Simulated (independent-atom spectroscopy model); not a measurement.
**X-ray reflectivity of Bi₂Se₃ / CuO / GaAs**

Calculated: specular X-ray reflectivity by Parratt recursion with Névot-Croce roughness and Henke factors; no beam divergence or background; θ is the grazing angle of incidence, not 2θ. Photon energy 10000 eV; layers from the top.

```csv
layer,density (g/cm³),thickness (nm),roughness of its top (nm)
Bi₂Se₃,5.91,10.3,0.83
CuO,5.73,47.2,0.84
GaAs,5.32,substrate,0.35
```

(θ (°), log₁₀ R): (0.060, -0.01), (0.070, -0.02), (0.080, -0.02), (0.090, -0.02), (0.100, -0.02), (0.110, -0.03), (0.120, -0.03), (0.130, -0.03), (0.140, -0.04), (0.150, -0.04), (0.160, -0.05), (0.170, -0.05), (0.180, -0.06), (0.190, -0.06), (0.200, -0.07), (0.210, -0.08), (0.220, -0.10), (0.230, -0.12), (0.240, -0.15), (0.250, -0.21), (0.260, -0.33), (0.270, -0.58), (0.280, -0.85), (0.290, -1.14), (0.300, -1.29), (0.310, -1.38), (0.320, -1.57), (0.330, -1.60), (0.340, -1.55), (0.350, -1.64), (0.360, -1.77), (0.370, -1.76), (0.380, -1.70), (0.390, -1.75), (0.400, -1.89), (0.410, -1.97), (0.420, -1.93), (0.430, -1.92), (0.440, -2.00), (0.450, -2.16), (0.460, -2.26), (0.470, -2.24), (0.480, -2.22), (0.490, -2.30), (0.500, -2.48), (0.510, -2.64), (0.520, -2.64), (0.530, -2.58), (0.540, -2.62), (0.550, -2.79), (0.560, -3.01), (0.570, -3.04), (0.580, -2.92), (0.590, -2.89), (0.600, -2.99), (0.610, -3.20), (0.620, -3.30), (0.630, -3.16), (0.640, -3.05), (0.650, -3.06)

The reflectivity stays below one half from 0.26° on. Away from its ends the grid shows 7 minima deeper than 0.02 in log₁₀ R, and log₁₀ R is -3.1 at 0.65°.
